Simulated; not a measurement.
The relaxed structure here is a generated cell of Te: the first start was made by a random draw of sites in a space group, and the end was not matched to a known phase here, so it may be hypothetical. Known forms of Te include space group No. 152.

One stationary structure of Te. Space group Im-3m (No. 229). All values below come from PBEsol (plane waves to 420 eV, PAW, scalar-relativistic).

```cif
data_Te6
_chemical_formula_sum 'Te6'
_space_group_name_H-M_alt 'Im-3m'
_space_group_IT_number 229
_space_group_name_Hall '-I 4 2 3'
_cell_length_a 5.93804
_cell_length_b 5.93804
_cell_length_c 5.93804
_cell_angle_alpha 90.000
_cell_angle_beta 90.000
_cell_angle_gamma 90.000
loop_
_atom_site_label
_atom_site_type_symbol
_atom_site_symmetry_multiplicity
_atom_site_Wyckoff_symbol
_atom_site_fract_x
_atom_site_fract_y
_atom_site_fract_z
_atom_site_occupancy
Te1 Te 6 b 0.00000 0.00000 0.50000 1
```
(The calculation used a cell of 3 atoms; values per cell refer to that cell.)

```json
{
  "volume_per_atom": "34.90 Å³",
  "band_gap": "zero (metallic)",
  "Density of states at the Fermi level": "about 0.92 states/eV/atom (0.05 eV Fermi–Dirac broadening, 11×11×11 k-mesh)",
  "shortest_distances": "Te–Te 2.97 Å",
  "k-mesh": "11×11×11"
}
```

No spin polarisation in the result.

The run could not lose the symmetry of its start: the end is stationary, and may be a saddle point rather than a minimum.

All atoms sit on sites fixed by symmetry, so only the cell could relax.
